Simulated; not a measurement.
Hypothetical PbS (space group P6_3/mmc). The slice is one period of a (1 -1 0 0) plane (indices of the conventional cell) through atoms, with edges u (5.00 Å) and v (5.98 Å, at 90° to u); positions are given as fractions (u, v). Atoms: Pb at (0.00, 0.00); S at (0.00, 0.50).

Method: r2SCAN (plane waves to 500 eV, PAW, scalar-relativistic). k mesh 8×8×6. These are valence fields of a PAW run, semicore shells included where kept as valence: close to a nucleus they are smooth pseudo fields. PbS was placed on the wurtzite prototype; in this space group it isn't among the measured cells at hand, so it is a hypothetical phase, unless it forms under other conditions; the measured ambient cells at hand have space group No. 225. PbS was relaxed with its symmetry unable to fall. Spin-orbit coupling is left out, though Pb is heavy. The relaxation of PbS began in P6_3mc and ended in this group.

```
|..:::.      ....      .:::.|
|::::..                ..:::|
|::::..                ..:::|
|::...                  ...:|
|...                      ..|
|                           |
|                           |
|                           |
|...                      ..|
|:::..                  ..::|
|==-::.                .::-=|
|#**=-:.              .:-=**|
|%%%#+-..            ..-+#%%|
|#%@%*=:.            .:=*%@%|
|:+%@#=:.            .:=#@%+|
| -%@%+:.            .:+%@%-|
|:+%@#=:.            .:=#@%+|
|#%@%*=:.            .:=*%@%|
|%%%#+-..            ..-+#%%|
|#**=-:.              .:-=**|
|==-::.                .::-=|
|:::..                  ..::|
|...                      ..|
|                           |
|                           |
|                           |
|...                      ..|
|::...                  ...:|
|::::..                ..:::|
|::::..                ..:::|
|..:::.      ....      .:::.|
| .:::.      ....      .:::.|
```
Scale: ten equal steps from 0.002 (start of ' ') to 0.146 (end of '@'), in the order ' .:-=+*#%@'. Values: density of the highest valence band (whole band, smooth part) in e/Å³. The map has 27 points along u (one character each, u = 0 at the left) and 32 along v (v = 0 in the bottom row). 

Around which element is the density of the highest valence band (whole band, smooth part) largest on this plane?

S. Mean over a disc round each atom, of radius 0.45 times the shortest bond: S 0.078, Pb 0.024 e/Å³.
